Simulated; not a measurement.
HfAs4Si2:
```xyz
7
Lattice="3.7777 0.0000 0.0000 -1.8888 3.2716 0.0000 0.0000 0.0000 46.0000" Properties=species:S:1:pos:R:3 pbc="T T F"
As     0.0000     2.1811    18.0568
Si     1.8888     1.0905    19.1097
As     1.8888     1.0905    21.4408
Hf     0.0000     0.0000    23.0000
As     0.0000     2.1811    24.5592
Si     0.0000     2.1811    26.8903
As     1.8888     1.0905    27.9432
```
Free-standing layer in the xy plane with vacuum along z and no interaction between images.

Relaxed with PBE. Special points in fractions of this cell's reciprocal vectors: Γ (0.000, 0.000, 0.000); M (0.500, 0.000, 0.000); K (0.333, 0.333, 0.000).

List the band energies nearest the Fermi level at these points for DFT-PBE with PAW potentials.

In eV from the Fermi level; about four levels below and three above (degenerate sets whole), none deeper than 8.9 eV; points with the same levels are listed once.

```csv
k,below,above
Γ,-1.58 -1.58 -1.48 -1.44 -1.44,0.36 0.77 0.77
M,-1.83 -1.42 -0.50 -0.31,0.84 1.04 1.53
K,-3.49 -3.49 -1.91 -1.86 -1.86,1.40 1.40 1.72
```

Space group P-3m1 (MA2Z4 (octahedral core, outer Z over the far inner Z)-type). The layer was typed in or built on a layer type; whether it exists free-standing was not checked. The PBE relaxation kept the symmetry of its start; its stability against distortions is not shown here. No spin polarisation was allowed. Spin–orbit coupling is left out wherever it is not named.

Potentials: the later of the program's two PAW sets.
